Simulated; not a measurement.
Input file for the unnamed code:

Unnamed-code input:
```yaml
crystal:
  lattice:
    - [4.9546512218, 2.0636624225, 0.0]
    - [-4.9546512218, 2.0636624225, 0.0]
    - [-4.3685327549, 0.0, 4.9344739311]
  atoms:
    - { symbol: Zr, position: [0.5405672636, 0.4594327364, 0.7979181489] }
    - { symbol: Zr, position: [0.4560022459, 0.5439977541, 0.2087887945] }
    - { symbol: Ga, position: [0.8502578604, 0.1497421396, 0.3847326025] }
    - { symbol: Ga, position: [0.8262778448, 0.1737221552, 0.7927128839] }
    - { symbol: Ga, position: [0.1604220256, 0.8395779744, 0.2050033189] }
    - { symbol: Cu, position: [0.1664827597, 0.8335172403, 0.6108442514] }
kpoints:
  mp_grid: { grid: [11, 11, 8] }
hamiltonian:
  xc: r2scan
  pseudopotentials: { paw: { folder: ./paw }, kind: paw }
scf:
  occupations: { method: gaussian, width: 0.1 }
relax:
  f_tol: 0.01
  max_steps: 60
  cell: { stress_tol: 0.015 }
output: { eigenvalues: true }
```

Output (shortened):

```
Relaxation: its limit of steps is 60 (relax.max_steps)
Pseudopotentials: kind: paw
Pseudopotential: Zr, paw, valence charge 12
Pseudopotential: Ga, paw, valence charge 13
Pseudopotential: Cu, paw, valence charge 19
Functional definition: r2SCAN
Crystal: 6 atoms, lattice volume = 100.907 Å³
Basis set: ecut = 500 eV, 2573 PW (Γ), exchange–correlation on 160×160×200 points (64 copies of the dense FFT grid, shifted against one another)
Bands: 50, of which v1, the nominal top of the filled ones, is band 41 counted from 1 (40 counted from 0)
Symmetry: 2 space group operations
Space group: Cm (ITA 8), of the structure as read, at distance tolerance 4.7e-5 Å
k-points: 270 of 968 (time reversal used)
PAW frozen core: Zr, regenerated for the run's functional
PAW frozen core: Ga, regenerated for the run's functional
PAW frozen core: Cu, regenerated for the run's functional
Initial density: superposition of atomic densities (chi_scale 0.1, normalization cell, long waves kept (reshape's long-wave potential 0.00 eV rms))
Initial wavefunctions: pseudopotential atomic-orbital guess
Eigensolver: davidson
Functional: x = r2scan, c = r2scan; τ floored in thin density (d = 2e-4 eV/Å³)
all-band conjugate gradients solve this SCF's bands
SCF 1 converged in 14 iterations: F = -26395.775001 eV  dr2 = 1.96e-8
relax step   1: F+E_penalty+E_count = -26395.77500075 eV  Δ(F+E_penalty+E_count) = +0.000e0 eV  max|allowed force component| = 1.361e-2 eV/Å  Δτ_max = 0.0000 Å  P = -0.013 GPa  Ω = 100.907 Å³  (14 SCF iters, dr2 threshold 1.00e-7 eV, accepted)
density extrapolation: transplant  |δρ|_rms = 5.051e-2 e/Å³  SAD shift = 1.594e-2 e/Å³
Crystal: 6 atoms, lattice volume = 100.914 Å³
Basis set: ecut = 500 eV, 2579 PW (Γ), exchange–correlation on 160×160×200 points (64 copies of the dense FFT grid, shifted against one another)
Initial density: handed on by an earlier stage of this run
Initial wavefunctions: those handed on with the density
SCF 2 converged in 8 iterations: F = -26395.775057 eV  dr2 = 1.15e-8
relax step   2: F+E_penalty+E_count = -26395.77505665 eV  Δ(F+E_penalty+E_count) = -5.591e-5 eV  max|allowed force component| = 2.667e-2 eV/Å  Δτ_max = 0.0067 Å  P = -0.014 GPa  Ω = 100.914 Å³  energy of the carried Pulay correction = -3.945e-6 eV  (8 SCF …
density extrapolation: transplant  |δρ|_rms = 5.050e-2 e/Å³  SAD shift = 1.283e-2 e/Å³
Crystal: 6 atoms, lattice volume = 100.903 Å³
SCF 3 converged in 6 iterations: F = -26395.775171 eV  dr2 = 3.04e-8
relax step   3: F+E_penalty+E_count = -26395.77517073 eV  Δ(F+E_penalty+E_count) = -1.141e-4 eV  max|allowed force component| = 5.796e-3 eV/Å  Δτ_max = 0.0024 Å  P = +0.002 GPa  Ω = 100.903 Å³  energy of the carried Pulay correction = +2.205e-6 eV  (6 SCF …
density extrapolation: transplant  |δρ|_rms = 5.050e-2 e/Å³  SAD shift = 2.875e-2 e/Å³
Crystal: 6 atoms, lattice volume = 100.900 Å³
Basis set: ecut = 500 eV, 2583 PW (Γ), exchange–correlation on 160×160×200 points (64 copies of the dense FFT grid, shifted against one another)
SCF 4 converged in 9 iterations: F = -26395.775168 eV  dr2 = 9.51e-10
relax step   4: F+E_penalty+E_count = -26395.77516815 eV  Δ(F+E_penalty+E_count) = +2.573e-6 eV  max|allowed force component| = 8.025e-3 eV/Å  Δτ_max = 0.0050 Å  P = -0.006 GPa  Ω = 100.900 Å³  energy of the carried Pulay correction = +3.852e-6 eV  (9 SCF …
density extrapolation: transplant  |δρ|_rms = 5.051e-2 e/Å³  SAD shift = 1.401e-2 e/Å³
Crystal: 6 atoms, lattice volume = 100.909 Å³
SCF 5 converged in 13 iterations: F = -26395.775208 eV  dr2 = 7.74e-13
relax step   5: F+E_penalty+E_count = -26395.77520840 eV  Δ(F+E_penalty+E_count) = -3.767e-5 eV  max|allowed force component| = 1.520e-3 eV/Å  Δτ_max = 0.0025 Å  P = -0.005 GPa  Ω = 100.909 Å³  energy of the carried Pulay correction = -9.204e-7 eV  (13 SCF iters, accepted)
Crystal: 6 atoms, lattice volume = 100.909 Å³
Initial wavefunctions: pseudopotential atomic-orbital guess (no wavefunctions were taken with the density)
SCF 6 converged in 6 iterations: F = -26395.775214 eV  dr2 = 3.38e-12
relax step   6: F+E_penalty+E_count = -26395.77521372 eV  Δ(F+E_penalty+E_count) = -5.324e-6 eV  max|allowed force component| = 1.518e-3 eV/Å  Δτ_max = 0.0000 Å  P = -0.005 GPa  Ω = 100.909 Å³  stress off target by 1.25e-2 GPa  SCF on the basis re-selected at …
SCF converged after 6 iterations
Stability not checked: this state was not tested for a lower state beside it, because too few of the mixer's solves of this state at the end of the SCF gave a …
Free energy (F): -26395.775214 eV
Harris-Foulkes:  -26395.775214 eV  (|F-HF|=3.64e-12)
Internal energy: -26395.765188 eV  (E = F + TS)
E sigma→0 (E₀):  -26395.770201 eV
Entropy (-TS):   -0.010026 eV (-1.671 meV/atom)
Fermi energy:    13.970768 eV
--- Per-component energies (eV) ---
  E_band       = -621.478956
  E_kinetic    = 1229.217454
  E_local      = -10255.038796  (includes V_loc(G=0)·N_el)
  E_nonlocal   = 765.267568
  E_hartree    = 5251.711963
  E_xc         = -536.129697
  E_vxc        = -674.394324  (∫ρ·V_xc dr)
  E_paw        = -13805.427101  (= ΣΔE_a)
  E_vpaw       = -2229.745227  (= ΣTr[D̂ρ^β])
  E_aug_tail   = 0.000499  (compensation charges beyond the density's cutoff)
  E_vtau       = 39.789773  (kinetic-family band-sum trace: ∫τ·v_τ [+ j·A + Jᵃ·Aᵃ] dr)
  E_ewald      = -9042.777292
  E_core_change = -2.589786  (= ΣΔE_core)
  E_smearing   = -0.010026  (= −TS)
  E_closure    =  0.000000  (closes the sum)
  Σ components = -26395.775214   (vs F -26395.775214, Δ=0.00e0)
--- Forces (eV/Å), atoms counted from 1 ---
  atom   1  Zr     0.00058404     0.00000000     0.00053065
  atom   2  Zr    -0.00122528     0.00000000    -0.00050586
  atom   3  Ga     0.00026380     0.00000000     0.00126393
  atom   4  Ga     0.00151759     0.00000000    -0.00079452
  atom   5  Ga    -0.00077936     0.00000000    -0.00016050
  atom   6  Cu    -0.00036110     0.00000000    -0.00033469
  max |Σ_I F_I| component: 9.91e-7 eV/Å
--- Stress (GPa, compression-positive) ---
        0.000708       0.000000       0.005307
        0.000000      -0.012472       0.000000
        0.005307       0.000000      -0.004024
  P = ⅓ Tr σ = -0.0053 GPa (-0.053 kbar)
  The stress holds the Pulay correction. Without it, at fixed plane waves, as pw.x and ABINIT print it: P = -0.0932 GPa
  The stress includes an estimate of the error left by incomplete SCF convergence (largest component 0.0000 GPa).
--- Band table (eV; the first three rows and the last of 270) ---
  k-point 0: bands = ["-103.0348", "-58.8844", "-58.8842", "-58.7618", "-36.7349", "-36.6953", "-14.1699", "-14.1099", "-14.0698", "-14.0582", "-14.0329", "-13.8223", "-1.4529", "-1.3889", "-1.3445", "-1.2884", "-1.2246", "-1.1818", "-1.1285", "-1.0722", …
  k-point 1: bands = ["-103.0348", "-58.8844", "-58.8842", "-58.7618", "-36.7336", "-36.6966", "-14.1605", "-14.1110", "-14.0719", "-14.0560", "-14.0309", "-13.8350", "-1.4533", "-1.3906", "-1.3437", "-1.2902", "-1.2293", "-1.1749", "-1.1281", "-1.0744", …
  k-point 2: bands = ["-103.0348", "-58.8844", "-58.8842", "-58.7618", "-36.7299", "-36.7002", "-14.1401", "-14.1074", "-14.0754", "-14.0524", "-14.0255", "-13.8705", "-1.4543", "-1.3952", "-1.3405", "-1.2946", "-1.2375", "-1.1617", "-1.1279", "-1.0791", …
  k-point 269: bands = ["-103.0348", "-58.8844", "-58.8842", "-58.7618", "-36.7262", "-36.7035", "-14.1912", "-14.1274", "-14.0993", "-14.0277", "-14.0172", "-13.8212", "-1.4524", "-1.4027", "-1.3362", "-1.3068", "-1.2534", "-1.1509", "-1.1160", "-1.0887", …
  band table: 50 of 50 bands, residual norms ≤ 1.0e-3 eV
--- Relaxed structure (5 steps of the walk, 4 accepted, 1 SCFs on fresh bases) ---
  F+E_penalty+E_count = -26395.77521372 eV   max|allowed force component| = 1.518e-3 eV/Å   (the final SCF, on the basis selected at the relaxed cell)
to start a new deck from the relaxed geometry:
  cell:  # Å, volume = 100.9090 Å³
    - [4.958096871986924, 2.060352609294494, 0.001846571760868856]
    - [-4.958096871986924, 2.060352609294494, -0.0018465717608688547]
    - [-4.369731744540574, 9.81491106628862e-19, 4.937420759754721]
  atoms:
    - { symbol: Zr, position: [0.5415793564551834, 0.4584206435448165, 0.798737083086028] }
    - { symbol: Zr, position: [0.4548997214494673, 0.5451002785505326, 0.2076677948457874] }
    - { symbol: Ga, position: [0.8504819541495149, 0.14951804585048503, 0.38581344973526255] }
    - { symbol: Ga, position: [0.8265023084623686, 0.17349769153763134, 0.7923511986603341] }
    - { symbol: Ga, position: [0.16018863848065018, 0.8398113615193497, 0.2052983838114758] }
    - { symbol: Cu, position: [0.16635802100281516, 0.8336419789971847, 0.6101320899611121] }
```

Cost: around 25 core-minutes (rough) on shared cores.

The workflow started from a Materials Project entry (that database holds measured and hypothetical structures alike); the Crystallography Open Database copy checked does not list it. With Ga and Cu taken as one species the cell has the higher symmetry Ima2, so it may be an ordered model of a mixed-site phase. Whether it is the stable phase at ambient conditions was not checked. Symmetry was held in the r²SCAN relaxation; whether a distortion lowers the energy is not shown. No spin polarisation was allowed. Scalar-relativistic: spin–orbit coupling is off unless named, which matters more the heavier the elements.

Potentials: the earlier of the program's two PAW sets. The files were generated under PBE; for other functionals the program regenerates the frozen cores, and for LDA and PBEsol the local potential too.

The unnamed code is a plane-wave DFT program.
